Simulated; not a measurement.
NbAl3:
```yaml
crystal:
  lattice:
    - [-1.92596, 1.92596, 4.31755]
    - [1.92596, -1.92596, 4.31755]
    - [1.92596, 1.92596, -4.31755]
  atoms:
    - { symbol: Al, position: [0.50000, 0.50000, 0.00000] }
    - { symbol: Al, position: [0.75000, 0.25000, 0.50000] }
    - { symbol: Al, position: [0.25000, 0.75000, 0.50000] }
    - { symbol: Nb, position: [0.00000, 0.00000, 0.00000] }
```

Relaxed with PBE. Special points in fractions of this cell's reciprocal vectors: Γ (0.000, 0.000, 0.000); X (0.000, 0.000, 0.500); P (0.250, 0.250, 0.250); N (0.000, 0.500, 0.000); M (0.500, 0.500, -0.500); S (0.300, 0.700, -0.300); S0 (-0.300, 0.300, 0.300); R (-0.099, 0.099, 0.500); G (0.500, 0.500, -0.099).

### Question
List the band energies nearest the Fermi level at these points for plane-wave PAW PBE.

### Answer
In eV from the Fermi level; about four levels below and three above (degenerate sets whole), none deeper than 8.9 eV; points with the same levels are listed once.

```
k                          below           above
-  -----------------------------  --------------
Γ        -2.78 -2.60 -2.04 -2.04  0.08 1.62 1.62
X        -3.93 -2.80 -2.63 -2.00  1.58 1.75 2.64
P        -4.59 -2.34 -2.34 -1.49  0.57 1.59 1.75
N        -3.03 -2.08 -1.21 -0.31  1.55 1.83 2.79
M  -1.07 -1.07 -0.96 -0.07 -0.07  0.23 3.05 5.23
S        -2.01 -1.63 -1.27 -0.21  1.19 1.99 2.63
R        -3.71 -2.70 -2.06 -1.87  1.30 1.77 2.09
```

Space group I4/mmm. The workflow started from a Materials Project entry (that database holds measured and hypothetical structures alike); the Crystallography Open Database copy checked does not list it. With Al and Nb taken as one species the cell has the higher symmetry I4/mmm, so it may be an ordered model of a mixed-site phase. Whether it is the stable phase at ambient conditions was not checked. Symmetry was held in the PBE relaxation; whether a distortion lowers the energy is not shown. The run is not spin-polarised. Spin–orbit coupling is left out wherever it is not named.

Potentials: the later of the program's two PAW sets.
